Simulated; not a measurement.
In DFT-PBE with PAW potentials, Li₆SI₂O in the cubic phase (Fm-3m; Li on 24e, I on 8c, S on 4a, O on 4b) relaxes to a = 8.850 Å. S has 6 nearest neighbours from 2.44 Å (octahedral); O has 6 nearest neighbours from 1.99 Å (octahedral). Against the elements it lies at -1.39 eV/atom, with no fitted shifts.

It is gapped at this level: 3.57 eV (direct). The valence maximum lies at X and the conduction minimum at X (3 equivalent valleys). Gap from PBE with spin–orbit coupling: 3.50 eV. The electron mass is 0.18, 0.59, 0.59 mₑ (principal values).

The bulk modulus is 35.2 GPa.

The start of the workflow was typed in or built on a structure type; neither database checked (COD, Materials Project) lists it. Whether it is the stable phase at ambient conditions was not checked. The cell was relaxed with PBE under the symmetry of its start; its stability against distortions is not shown here. The volume moved by 23 % from the start of the relaxation. The references are the lowest solids computed at this level, not always the standard phases (solids in place of the gases). Scalar-relativistic: spin–orbit coupling is off unless named, which matters more the heavier the elements.

Potentials: the later of the program's two PAW sets.
